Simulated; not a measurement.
### Question
NiH (rock salt, Fm-3m) is relaxed with the unnamed program at the r²SCAN level (PAW). What lattice parameters of the conventional cell result?

### Answer
a = 3.680 Å.

### Question
Is it a metal or does it have a gap at this level?

### Answer
No gap at this level.

The workflow started from a Materials Project entry (that database holds measured and hypothetical structures alike); the Crystallography Open Database copy checked does not list it. Its standing as an ambient phase is unchecked. The cell was relaxed with r²SCAN under the symmetry of its start; its stability against distortions is not shown here. The run is not spin-polarised.

Potentials: the later of the program's two PAW sets.
